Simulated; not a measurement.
ReB₂ in space group P6_3/mmc (No. 194; Re on 2c, B on 4f) under volume change, the unnamed program at the PBE level (PAW), shape and atoms relaxed at each volume.

```json
[
 {"V (Å³/atom)": "8.339", "E − E(relaxed) (meV/atom)": "90.2", "P (GPa)": "37.98"},
 {"V (Å³/atom)": "8.614", "E − E(relaxed) (meV/atom)": "37.9", "P (GPa)": "23.31"},
 {"V (Å³/atom)": "8.889", "E − E(relaxed) (meV/atom)": "9.0", "P (GPa)": "10.75"},
 {"V (Å³/atom)": "9.164", "E − E(relaxed) (meV/atom)": "0.0", "P (GPa)": "-0.01"},
 {"V (Å³/atom)": "9.439", "E − E(relaxed) (meV/atom)": "[?]", "P (GPa)": "[?]"},
 {"V (Å³/atom)": "9.714", "E − E(relaxed) (meV/atom)": "30.9", "P (GPa)": "-17.10"},
 {"V (Å³/atom)": "9.989", "E − E(relaxed) (meV/atom)": "[?]", "P (GPa)": "[?]"}
]
```

Question: Fill in the missing entries.

Answer: 
- 9.439, E − E(relaxed) (meV/atom): 8.1
- 9.439, P (GPa): -9.22
- 9.989, E − E(relaxed) (meV/atom): 66.2
- 9.989, P (GPa): -23.84

Question: What does a third-order Birch–Murnaghan fit give for V₀, B₀ and B′?

Answer: V₀ = 9.16 Å³/atom, B₀ = 331 GPa, B′ = 4.2.

The workflow started from a Materials Project entry (that database holds measured and hypothetical structures alike); the Crystallography Open Database files this formula in space group No. 194, but the cells were not matched. Its standing as an ambient phase is unchecked. The cell was relaxed with PBE under the symmetry of its start; of distortions, only those at the zone centre were tested. No spin polarisation was allowed. Scalar-relativistic: spin–orbit coupling is off unless named, which matters more the heavier the elements.

Potentials: the later of the program's two PAW sets.
